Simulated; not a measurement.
Geometry optimisation: input, command and trajectory.

```yaml
crystal:
  lattice:
    - [2.61928594, -4.5367363, 0.0]
    - [2.61928594, 4.5367363, 0.0]
    - [0.0, 0.0, 8.381715]
  atoms:
    - { symbol: Ni, position: [0.3364215053, 0.1651613522, 0.1257815734], spin: 2.0 }
    - { symbol: Ni, position: [0.8329192593, 0.167018745, 0.1276633956], spin: 2.0 }
    - { symbol: Ni, position: [0.335379356, 0.6634759947, 0.6245070251], spin: 2.0 }
    - { symbol: Ni, position: [0.8331947478, 0.6784127294, 0.1233299017], spin: 2.0 }
    - { symbol: Ni, position: [0.1690671461, 0.3361204361, 0.8747046513], spin: 2.0 }
    - { symbol: Ni, position: [0.6761820603, 0.8369661235, 0.8750584908], spin: 2.0 }
    - { symbol: Ni, position: [0.1731830037, 0.8434304605, 0.3759047889], spin: 2.0 }
    - { symbol: Ni, position: [0.1631649741, 0.8270135939, 0.8740414102], spin: 2.0 }
    - { symbol: Rh, position: [0.335247607, 0.1659067688, 0.6260493614] }
    - { symbol: Rh, position: [0.8296468556, 0.1685527909, 0.6292527578] }
    - { symbol: Rh, position: [0.3336612573, 0.6645373091, 0.1242142152] }
    - { symbol: Rh, position: [0.8327939366, 0.666078164, 0.6235205553] }
    - { symbol: Rh, position: [0.6637683214, 0.332500589, 0.3720859537] }
    - { symbol: Rh, position: [0.6647499504, 0.3365563605, 0.8749022718] }
    - { symbol: Rh, position: [0.1657620106, 0.3305336748, 0.376307998] }
    - { symbol: Rh, position: [0.664938304, 0.8282388236, 0.3747716987] }
  symmetry: { detect: false }
basis:
  ecutwfc: 420
kpoints:
  mp_grid: { grid: [3, 3, 2], shift: [0.0, 0.0, 0.5] }
hamiltonian:
  xc: pbe
scf:
  occupations: { method: gaussian, width: 0.1 }
  lower_state_search: "off"
output:
  forces: true
  stress: true
  eigenvalues: true
  populations: true
magnetization:
  spin_polarized: true
relax:
  adjacent_minimum: "off"
  f_tol: 0.04
  max_steps: 50
  cell: { stress_tol: 0.3 }
```

```bash
dft run input.yaml --threads 4 --pin off --max-ram 9216MiB --backend cpu --events-out ev --progress --plain --runs-dir out
```

The calculation used DFT PBE, scalar-relativistic, plane waves, PAW.

Of 5 frames 5 are shown, positions in Å and forces in eV/Å; the SCF threshold varies from step to step. Steps run on the plane waves of an earlier cell, with a Pulay correction in the pressure. The basis is chosen afresh for the last frame, the zero of the energies, and at times for earlier ones too; energy and pressure can step there, also at an unchanged geometry. Where two frames share a geometry here, they differ by under 2 meV/atom and 0.3 GPa.

```xyz
16
Lattice="2.6193 -4.5367 0.0000 2.6193 4.5367 0.0000 0.0000 0.0000 8.3817" Properties=species:S:1:pos:R:3:forces:R:3 pbc="T T T" step=1 free_energy_over_end_meV_per_atom=20.61 pressure_GPa=6.55
Ni    1.3138   -0.7770    1.0543   -0.2856    0.1216   -0.3402
Ni    2.6191   -3.0210    1.0700    0.0633   -0.1290   -0.5236
Ni    2.6163    1.4885    5.2344   -0.0066    0.3367    0.3766
Ni    3.9593   -0.7022    1.0337    0.1988   -0.4109   -0.1020
Ni    1.3232    0.7579    7.3315   -0.1386   -0.0370    0.2906
Ni    3.9634    0.7294    7.3345   -0.0660    0.2020    0.2596
Ni    2.6628    3.0407    3.1507   -0.4456   -0.2664   -0.3382
Ni    2.5936    3.0117    7.3260    0.2393    0.0683    0.2483
Rh    1.3127   -0.7683    5.2474   -0.5822    0.1319    0.3986
Rh    2.6146   -2.9992    5.2742    0.0300   -0.5763   -0.0602
Rh    2.6146    1.5011    1.0411   -0.0572    0.4141   -0.6889
Rh    3.9260   -0.7563    5.2262    0.5413   -0.0851    0.4431
Rh    2.6095   -1.5029    3.1187    0.2422   -0.4043   -0.5834
Rh    2.6227   -1.4889    7.3332   -0.0403   -0.1756    1.2935
Rh    1.2999    0.7475    3.1541   -0.1555    0.3918   -0.4158
Rh    3.9111    0.7409    3.1412    0.4626    0.4181   -0.2580
16
Lattice="2.6482 -4.5754 0.0066 2.6487 4.5757 -0.0034 0.0051 -0.0092 8.4563" Properties=species:S:1:pos:R:3:forces:R:3 pbc="T T T" step=2 free_energy_over_end_meV_per_atom=2.57 pressure_GPa=-0.44
Ni    1.3134   -0.7740    1.0523   -0.2127    0.1389   -0.1001
Ni    2.6480   -3.0586    1.0507    0.0559   -0.1855   -0.2208
Ni    2.6492    1.5052    5.3014    0.0054    0.1143    0.0836
Ni    4.0116   -0.7215    1.0413    0.1408   -0.1853    0.0444
Ni    1.3350    0.7544    7.4108   -0.1074   -0.0843    0.0949
Ni    4.0053    0.7306    7.4182   -0.0236    0.0818    0.0553
Ni    2.6778    3.0569    3.1572   -0.2043   -0.1012   -0.1293
Ni    2.6361    3.0378    7.4084    0.1380    0.0942    0.0747
Rh    1.3136   -0.7818    5.3177    0.0476    0.0339    0.0638
Rh    2.6480   -3.0551    5.3370    0.0311    0.0034   -0.0971
Rh    2.6461    1.5325    1.0047    0.0018    0.1457   -0.1122
Rh    3.9861   -0.7783    5.3068   -0.0332   -0.0236    0.0600
Rh    2.6473   -1.5290    3.1138    0.1278   -0.0093    0.0416
Rh    2.6558   -1.5209    7.4729   -0.0329   -0.0626    0.0934
Rh    1.3190    0.7664    3.1504    0.1191    0.0326    0.0022
Rh    3.9785    0.7659    3.1496   -0.0535    0.0070    0.0456
16
Lattice="2.6503 -4.5789 0.0079 2.6509 4.5792 -0.0039 0.0064 -0.0109 8.4337" Properties=species:S:1:pos:R:3:forces:R:3 pbc="T T T" step=3 free_energy_over_end_meV_per_atom=0.98 pressure_GPa=-0.28
Ni    1.3038   -0.7678    1.0460   -0.1454    0.1096   -0.0366
Ni    2.6510   -3.0767    1.0362    0.0425   -0.1540   -0.0973
Ni    2.6539    1.5189    5.2964    0.0106    0.0535    0.0406
Ni    4.0184   -0.7369    1.0415    0.0948   -0.0793    0.0409
Ni    1.3312    0.7510    7.3946   -0.0748   -0.0685    0.0513
Ni    4.0049    0.7336    7.4021   -0.0031    0.0439    0.0099
Ni    2.6673    3.0515    3.1414   -0.0861   -0.0373   -0.0560
Ni    2.6478    3.0488    7.3934    0.0796    0.0839    0.0251
Rh    1.3194   -0.7781    5.3073    0.0524    0.0007   -0.0001
Rh    2.6541   -3.0573    5.3199    0.0128    0.0187   -0.0635
Rh    2.6510    1.5399    0.9917    0.0091    0.0413   -0.0052
Rh    3.9902   -0.7771    5.3014   -0.0425   -0.0159    0.0135
Rh    2.6542   -1.5356    3.1028    0.0549    0.0100    0.0356
Rh    2.6586   -1.5283    7.4643   -0.0154   -0.0137   -0.0114
Rh    1.3280    0.7653    3.1387    0.0579    0.0100    0.0244
Rh    3.9819    0.7664    3.1416   -0.0472   -0.0031    0.0285
16
Lattice="2.6530 -4.5843 0.0084 2.6527 4.5841 -0.0073 0.0017 -0.0145 8.4071" Properties=species:S:1:pos:R:3:forces:R:3 pbc="T T T" step=4 free_energy_over_end_meV_per_atom=0.17 pressure_GPa=-0.04
Ni    1.2813   -0.7533    1.0415    0.0107   -0.0078   -0.0023
Ni    2.6570   -3.1176    1.0205   -0.0008    0.0240    0.0065
Ni    2.6575    1.5316    5.2886   -0.0014    0.0083    0.0134
Ni    4.0313   -0.7534    1.0419   -0.0099   -0.0106   -0.0022
Ni    1.3161    0.7400    7.3728    0.0028   -0.0001    0.0040
Ni    3.9999    0.7388    7.3739   -0.0043    0.0034    0.0010
Ni    2.6570    3.0497    3.1237   -0.0009   -0.0069    0.0018
Ni    2.6572    3.0697    7.3705    0.0009   -0.0057    0.0048
Rh    1.3251   -0.7784    5.2868    0.0026    0.0040   -0.0072
Rh    2.6570   -3.0597    5.2979    0.0007   -0.0004   -0.0119
Rh    2.6566    1.5407    0.9818    0.0017    0.0170   -0.0013
Rh    3.9887   -0.7789    5.2872    0.0019    0.0066   -0.0082
Rh    2.6565   -1.5429    3.0861    0.0029   -0.0095   -0.0216
Rh    2.6575   -1.5336    7.4466   -0.0019   -0.0167    0.0149
Rh    1.3347    0.7664    3.1314   -0.0069   -0.0055    0.0043
Rh    3.9798    0.7655    3.1317    0.0020   -0.0001    0.0040
16
Lattice="2.6530 -4.5843 0.0084 2.6527 4.5841 -0.0073 0.0017 -0.0145 8.4071" Properties=species:S:1:pos:R:3:forces:R:3 pbc="T T T" step=5 free_energy_over_end_meV_per_atom=0.00 pressure_GPa=-0.05
Ni    1.2813   -0.7533    1.0415    0.0107   -0.0078   -0.0023
Ni    2.6570   -3.1176    1.0205   -0.0008    0.0239    0.0064
Ni    2.6575    1.5316    5.2886   -0.0014    0.0083    0.0133
Ni    4.0313   -0.7534    1.0419   -0.0099   -0.0106   -0.0023
Ni    1.3161    0.7400    7.3728    0.0028   -0.0001    0.0040
Ni    3.9999    0.7388    7.3739   -0.0043    0.0033    0.0010
Ni    2.6570    3.0497    3.1237   -0.0009   -0.0068    0.0018
Ni    2.6572    3.0697    7.3705    0.0009   -0.0057    0.0049
Rh    1.3251   -0.7784    5.2868    0.0026    0.0041   -0.0070
Rh    2.6570   -3.0597    5.2979    0.0007   -0.0004   -0.0118
Rh    2.6566    1.5407    0.9818    0.0018    0.0171   -0.0014
Rh    3.9887   -0.7789    5.2872    0.0019    0.0067   -0.0080
Rh    2.6565   -1.5429    3.0861    0.0029   -0.0096   -0.0218
Rh    2.6575   -1.5336    7.4466   -0.0019   -0.0167    0.0149
Rh    1.3347    0.7664    3.1314   -0.0067   -0.0055    0.0044
Rh    3.9798    0.7655    3.1317    0.0018   -0.0001    0.0040
```

It took 3.5 min on 4 threads of Intel(R) Xeon(R) Platinum 8259CL CPU @ 2.50GHz (Skylake/Cascade Lake), on a shared host, peak memory 1.3 GiB.

The k mesh is coarse.